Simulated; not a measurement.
Input:

Input:
```yaml
crystal:
  lattice:
    - [2.7378327469, 0.0, 0.0]
    - [-1.3689163734, 2.3710327101, 0.0]
    - [0.0, 0.0, 4.3176702575]
  atoms:
    - { symbol: Os, position: [0.3333333333, 0.6666666667, 0.75] }
    - { symbol: Os, position: [0.6666666667, 0.3333333333, 0.25] }
kpoints:
  mp_grid: { grid: [17, 17, 10] }
  band_path:
    path:
      - [[0.0, 0.0, 0.0], [0.5, 0.0, 0.0], [0.3333333333, 0.3333333333, 0.0], [0.0, 0.0, 0.0], [0.0, 0.0, 0.5], [0.5, 0.0, 0.5], [0.3333333333, 0.3333333333, 0.5], [0.0, 0.0, 0.5]]  # Γ-M-K-Γ-A-L-H-A
      - [[0.5, 0.0, 0.5], [0.5, 0.0, 0.0]]  # L-M
      - [[0.3333333333, 0.3333333333, 0.5], [0.3333333333, 0.3333333333, 0.0]]  # H-K
    npoints: 12
hamiltonian:
  xc: r2scan
  pseudopotentials: { kind: paw }
scf:
  n_extra_bands: 8
  convergence: { dr2_threshold: 0.0000000001 }
  occupations: { method: gaussian, width: 0.1 }
checkpoint: { write: metal.run }
output:
  forces: true
  stress: true
  eigenvalues: true
  cutoff_correction: 700 eV
  dos:
    e_range: [-15.0, 12.0]
    de: 0.05
    nscf_kmesh: { grid: [26, 26, 14] }
    projected: { site_lists: { cell: [Os] } }
```

Output (shortened):

```
Pseudopotential: Os, paw, valence charge 16
Functional definition: r2SCAN
Crystal: 2 atoms, lattice volume = 28.028 Å³
Basis set: ecut = 500 eV, 687 PW (Γ), exchange–correlation on 80×80×128 points (64 copies of the dense FFT grid, shifted against one another)
Bands: 24, of which v1, the nominal top of the filled ones, is band 16 counted from 1 (15 counted from 0)
Symmetry: 24 space group operations
Space group: P63/mmc (ITA 194), of the structure as read, at distance tolerance 3.0e-5 Å
k-points: 198 of 2890
SCF iter   1: F=—  HF=-22795.207224 eV  |F-HF|=—  |Δ(HF+E_count)|=         —  Δρ=1.06e-2  dr2=5.85e-3  dr2_τ=3.91e-2  ethr=1.77e-3  ⟨swp⟩=5.1  Hψ=21402  notcnv=0  defer=57
preconditioner: auto → none
SCF iter   2: F=—  HF=-22795.258274 eV  |F-HF|=—  |Δ(HF+E_count)|=   5.11e-2  Δρ=6.55e-3  dr2=2.42e-3  dr2_τ=5.77e-4  ethr=1.83e-5  ⟨swp⟩=2.0  Hψ=8465  notcnv=0  defer=562
SCF iter   3: F=—  HF=-22795.264985 eV  |F-HF|=—  |Δ(HF+E_count)|=   6.71e-3  Δρ=8.52e-4  dr2=1.50e-4  dr2_τ=2.32e-5  ethr=7.55e-6  ⟨swp⟩=2.9  Hψ=7388  notcnv=0  defer=562
SCF iter   4: F=—  HF=-22795.265117 eV  |F-HF|=—  |Δ(HF+E_count)|=   1.32e-4  Δρ=4.19e-4  dr2=2.60e-5  dr2_τ=3.82e-6  ethr=4.67e-7  ⟨swp⟩=2.0  Hψ=5764  notcnv=0  defer=562
SCF iter   5: F=—  HF=-22795.265193 eV  |F-HF|=—  |Δ(HF+E_count)|=   7.58e-5  Δρ=1.71e-4  dr2=5.81e-6  dr2_τ=8.49e-7  ethr=8.12e-8  ⟨swp⟩=2.0  Hψ=5761  notcnv=0  defer=562
SCF iter   6: F=—  HF=-22795.265203 eV  |F-HF|=—  |Δ(HF+E_count)|=   1.02e-5  Δρ=1.91e-5  dr2=5.69e-8  dr2_τ=4.26e-9  ethr=1.82e-8  ⟨swp⟩=2.5  Hψ=6436  notcnv=0  defer=562
SCF iter   7: F=—  HF=-22795.265198 eV  |F-HF|=—  |Δ(HF+E_count)|=   4.89e-6  Δρ=5.70e-6  dr2=5.45e-9  dr2_τ=3.88e-10  ethr=1.78e-10  ⟨swp⟩=2.0  Hψ=6139  notcnv=0  defer=562
SCF iter   8: F=—  HF=-22795.265198 eV  |F-HF|=—  |Δ(HF+E_count)|=   9.71e-9  Δρ=1.47e-6  dr2=3.76e-10  dr2_τ=3.06e-11  ethr=1.70e-11  ⟨swp⟩=2.1  Hψ=5959  notcnv=0  defer=562
SCF iter   9: F=-22795.265198 eV  HF=-22795.265198 eV  |F-HF|=4.00e-11  |Δ(HF+E_count)|=  5.46e-10  Δρ=3.42e-7  dr2=2.02e-11  dr2_τ=1.66e-12  ethr=1.00e-12  ⟨swp⟩=8.7  Hψ=19447  notcnv=0
SCF 1 converged in 9 iterations: F = -22795.265198 eV  dr2 = 2.02e-11
NSCF: frozen V_eff on 111 k-points
NSCF: frozen V_eff on 560 k-points
SCF converged after 9 iterations
Free energy (F): -22795.265198 eV
Harris-Foulkes:  -22795.265198 eV  (|F-HF|=4.00e-11)
Internal energy: -22795.258590 eV  (E = F + TS)
E sigma→0 (E₀):  -22795.261894 eV
Entropy (-TS):   -0.006609 eV (-3.304 meV/atom)
Estimated correction to a cutoff of 700 eV: -0.004923 eV
Fermi energy:    25.820454 eV
--- Per-component energies (eV) ---
  E_band       = -165.867498
  E_kinetic    = 1125.888195
  E_local      = -1572.798856  (includes V_loc(G=0)·N_el)
  E_nonlocal   = -2.805697
  E_hartree    = 654.500587
  E_xc         = -506.047659
  E_vxc        = -628.537157  (∫ρ·V_xc dr)
  E_paw        = -18078.046197  (= ΣΔE_a)
  E_vpaw       = -433.312473  (= ΣTr[D̂ρ^β])
  E_aug_tail   = -0.000300  (compensation charges beyond the density's cutoff)
  E_vtau       = 36.697506  (kinetic-family band-sum trace: ∫τ·v_τ [+ j·A + Jᵃ·Aᵃ] dr)
  E_ewald      = -4415.178635
  E_core_change = -0.770026  (= ΣΔE_core)
  E_smearing   = -0.006609  (= −TS)
  E_closure    = 0.000000  (closes the sum)
  Σ components = -22795.265198   (vs F -22795.265198, Δ=0.00e0)
  [band-id]    e_kinetic+e_local+e_nonlocal+2·e_hartree+e_vxc+e_vpaw+e_augmentation_tail+e_vtau = -165.867609   (vs E_band -165.867498, Δ=-1.11e-4)
--- Forces (eV/Å), atoms counted from 1 ---
  atom   1  Os     0.00000000     0.00000000     0.00000000
  atom   2  Os     0.00000000     0.00000000     0.00000000
  max |Σ_I F_I| component: 5.55e-17 eV/Å
--- Stress (GPa, compression-positive) ---
       -0.003167       0.000000       0.000000
        0.000000      -0.003167       0.000000
        0.000000       0.000000      -0.000827
  P = ⅓ Tr σ = -0.0024 GPa (-0.024 kbar)
--- Band table (eV; the first three rows and the last of 198) ---
  k-point 0: bands = ["-62.9014", "-62.7695", "-22.3188", "-21.3240", "-21.3240", "-21.1326", "-21.1326", "-21.0653", "14.3367", "17.6351", "22.5890", "22.5890", "22.8859", "23.4593", "23.4593", "24.1030", "24.1030", "25.7607", "27.5122", "27.5122", …
  k-point 1: bands = ["-62.8982", "-62.7727", "-22.2899", "-21.3194", "-21.3194", "-21.1374", "-21.1374", "-21.0980", "14.4687", "17.6537", "22.5014", "22.5014", "22.8082", "23.3722", "23.3722", "24.3077", "24.3077", "25.3336", "27.5310", "27.5310", …
  k-point 2: bands = ["-62.8889", "-62.7822", "-22.2056", "-21.3059", "-21.3059", "-21.1922", "-21.1511", "-21.1511", "14.8525", "17.6854", "22.3482", "22.3482", "22.5970", "23.1471", "23.1471", "24.3360", "24.8014", "24.8014", "27.5396", "27.5396", …
  k-point 197: bands = ["-62.7629", "-62.7629", "-22.0733", "-22.0733", "-21.7677", "-21.7677", "-21.2888", "-21.2888", "19.5635", "19.5635", "20.6705", "20.6705", "22.1382", "22.1382", "24.3497", "24.3497", "27.5065", "27.5065", "34.0647", "34.0647", …
```

Cost: very roughly 40 core-seconds on shared cores.

Space group P6_3/mmc (hcp (Mg type)). Symmetry was held in the r²SCAN relaxation. The run is not spin-polarised. Scalar-relativistic: spin–orbit coupling is off unless named, which matters more the heavier the elements.

Potentials: the later of the program's two PAW sets.

The program is a plane-wave DFT code.
